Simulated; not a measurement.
RuPtN2:
```
CELL_PARAMETERS angstrom
      1.41556     0.81728     6.38442
     -1.41556     0.81728     6.38442
      0.00000    -1.63455     6.38442
ATOMIC_POSITIONS crystal
  Ru 0.50000 0.50000 0.50000
  Pt 0.00000 0.00000 0.00000
  N  0.89773 0.89773 0.89773
  N  0.10227 0.10227 0.10227
```
The run is spin-polarised; directions of the spins, atom by atom: ↓ 0 ↓ ↓ (about 0.5 μB on Ru and 0.13 μB on each N).

Relaxed with r²SCAN. Special points in fractions of this cell's reciprocal vectors: Γ (0.000, 0.000, 0.000); T (0.500, 0.500, 0.500); H2 (0.822, 0.178, 0.500); H0 (0.500, -0.178, 0.178); L (0.500, 0.000, 0.000); S0 (0.339, -0.339, 0.000); S2 (0.661, 0.000, 0.339); F (0.500, 0.000, 0.500).

**Question.** List the band energies nearest the Fermi level at these points for DFT-r²SCAN with PAW potentials.

**Answer.** In eV from the Fermi level; about four levels below and three above (degenerate sets whole), none deeper than 8.9 eV; … stands for higher levels left out; points with the same levels are listed once.

```
k                             below                above
----  -----------------------------  -------------------
Γ ↑         -1.57 -1.57 -0.87 -0.87          4.52 4.52 …
T ↑   -3.14 -3.14 -1.80 -1.80 -0.72  0.60 0.60 3.80 3.80
H2 ↑        -2.81 -1.71 -0.43 -0.24       0.62 1.90 4.14
L ↑         -2.57 -1.89 -0.28 -0.17       0.15 0.87 2.18
S0 ↑        -2.81 -1.65 -0.56 -0.10       0.61 1.89 4.19
F ↑         -2.51 -2.33 -1.96 -0.28       0.15 1.22 2.00
Γ ↓         -1.86 -1.86 -1.19 -1.19          4.15 4.15 …
T ↓   -3.25 -3.25 -2.43 -2.43 -1.06  0.38 0.38 3.43 3.43
H2 ↓        -2.94 -1.95 -0.85 -0.74       0.03 1.70 3.87
L ↓         -2.01 -0.71 -0.35 -0.29       0.32 2.14 2.88
S0 ↓        -2.96 -1.85 -1.06 -0.57       0.04 1.68 3.93
F ↓         -2.39 -2.25 -0.70 -0.29       0.71 1.76 2.96
```

Space group R-3m. The start of the workflow was typed in or built on a structure type; neither database checked (COD, Materials Project) lists it. Its standing as an ambient phase is unchecked. Symmetry was held in the r²SCAN relaxation; whether a distortion lowers the energy is not shown. Magnetic state: ferromagnetic, the only order run, not a proven ground state. Its formation energy is positive at this level, so the cell may be metastable or incomplete. Other orbital occupations within this spin state were not tried. No Hubbard U is applied. Spin–orbit coupling is left out wherever it is not named.

Potentials: the later of the program's two PAW sets.
